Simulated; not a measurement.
TaSe2 in space group P6_3/mmc (No. 194; Ta on 2b, Se on 4f) under volume change, LDA (plane waves, PAW), shape and atoms relaxed at each volume.

```csv
V (Å³/atom),E − E(relaxed) (meV/atom),P (GPa)
18.449,33.2,6.77
19.057,13.2,3.88
19.665,3.0,1.58
20.274,0.0,0.00
20.882,2.2,-1.07
21.490,7.3,-1.59
22.098,14.0,-1.94
```

Question: What does a third-order Birch–Murnaghan fit give for V₀, B₀ and B′?

Answer: V₀ = 20.29 Å³/atom, B₀ = 41.8 GPa, B′ = 12.5.

The workflow started from an entry of the Crystallography Open Database (COD), which files this formula under 5 space groups. Whether it is the stable phase at ambient conditions was not checked. Symmetry was held in the LDA relaxation; whether a distortion lowers the energy is not shown. No spin polarisation was allowed. A crystal of weakly bound layers computed without a dispersion correction: the cell and the soft elastic constants depend strongly on that. Scalar-relativistic: spin–orbit coupling is off unless named, which matters more the heavier the elements.

Potentials: the later of the program's two PAW sets.
